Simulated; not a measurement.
MgO:
```yaml
crystal:
  lattice:
    - [2.63341, 0.00000, 0.00000]
    - [0.00000, 2.63341, 0.00000]
    - [0.00000, 0.00000, 2.63341]
  atoms:
    - { symbol: Mg, position: [0.00000, 0.00000, 0.00000] }
    - { symbol: O, position: [0.50000, 0.50000, 0.50000] }
```

x, y and z are the axes in which the lattice vectors are written.

### Question
Give the high-frequency dielectric tensor and the Born effective charge tensors of the independent atoms from DFPT, plane-wave PAW PBEsol.

### Answer

ε∞:
```
3.78  0.00  0.00
0.00  3.78  0.00
0.00  0.00  3.78
```
Z* of atom 1 (Mg), rows: field, columns: displacement, in e:
```
2.14  0.00  0.00
0.00  2.14  0.00
0.00  0.00  2.14
```
Z* of atom 2 (O), rows: field, columns: displacement, in e:
```
-2.14   0.00   0.00
 0.00  -2.14   0.00
 0.00   0.00  -2.14
```

Space group Pm-3m (CsCl type). This is a known high-pressure phase of the composition, computed here at zero pressure and temperature. The PBEsol relaxation kept the symmetry of its start. At this level the phase is dynamically unstable (imaginary phonons).

Potentials: the later of the program's two PAW sets.
